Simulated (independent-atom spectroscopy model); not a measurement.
# Sc₂Co: neutron scattering length density

Material: Sc₂Co, density 4.328 g/cm³ (from a cell in the Crystallography Open Database). Calculated from tabulated bound coherent scattering lengths (real part) and cross sections, with absorption scaled as 1/v; nuclear scattering only.

Input settings:

```yaml
task: "neutron"
elements: ["Sc", "Co"]
counts: [2, 1]
density: 4.328   # g/cm^3
wavelength: 1.0   # A
hydrogen: "none present"
```

Wavelength 1 Å.

| Item | Value |
| --- | --- |
| Scattering length density | 4.67 × 10⁻⁶ Å⁻² |
| Critical q | 0.0153 Å⁻¹ |
| Absorption coefficient | 0.898 cm⁻¹ |
| Incoherent coefficient | 0.242 cm⁻¹ |
| N × coherent cross section (no crystal structure) | 0.679 cm⁻¹ |
| 1/e length, absorption and incoherent | 8.78 mm |
| X-ray scattering length density at Cu Kα (rₑNΣf₁, Henke) | 33.2 × 10⁻⁶ Å⁻² |
